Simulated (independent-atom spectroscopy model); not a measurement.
Simulated survey. Each area is atoms × Dirac-Hartree-Slater cross section × dipole angular factor (unpolarised light) × TPP-2M mean free path, with flat transmission and tabulated elemental binding energies, so there are no chemical shifts. The TPP-2M gap parameter is set to 0, which shortens the paths if the solid is an insulator. Listed are full shells bound by more than 14 eV, with kinetic energy above 150 eV and area above 1 % of the strongest (a doublet is listed only if both partners pass the cuts on binding and kinetic energy, and then whole if its stronger partner passes 1 %); Auger lines and the 2s levels of N, O and F are left out, and shallow levels are bands in real solids. Conditions: photon energy 1486.7 eV, 90° between source and analyser; density 8.402 g/cm³.

Task: Which composition gives this spectrum?

| binding energy (eV) | relative intensity |
| --- | --- |
| 16.8 | 2.1 |
| 19.3 | 1.1 |
| 34.3 | 1.1 |
| 66.2 | 18.7 |
| 68.0 | 9.7 |
| 102.5 | 15.6 |
| 105.3 | 10.9 |
| 110.8 | 12.2 |
| 196.0 | 12.0 |
| 205.8 | 5.7 |
| 274.7 | 4.9 |
| 836.0 | 61.4 |
| 852.7 | 100.0 |
| 853.0 | 41.5 |
| 870.0 | 50.6 |
| 1008.6 | 33.4 |
| 1128.0 | 19.3 |
| 1209.0 | 7.4 |

In this model the signal per atom, relative to the largest, is 1.00 for the peak at 836.0, 0.543 for the peak at 852.7.

A. La₂Ni₃
B. La₇Ni₁₆
C. La₃Ni
D. LaNi₃

Result: D. Assignments: 16.8 La 5p3/2, 19.3 La 5p1/2, 34.3 La 5s, 66.2 Ni 3p3/2, 68.0 Ni 3p1/2, 102.5 La 4d5/2, 105.3 La 4d3/2, 110.8 Ni 3s, 196.0 La 4p3/2, 205.8 La 4p1/2, 274.7 La 4s, 836.0 La 3d5/2, 852.7 Ni 2p3/2, 853.0 La 3d3/2, 870.0 Ni 2p1/2, 1008.6 Ni 2s, 1128.0 La 3p3/2, 1209.0 La 3p1/2. Intensity over signal per atom gives La 61.4/1.00 ≈ 61, Ni 100.0/0.543 ≈ 180, in the ratio 1 : 3.
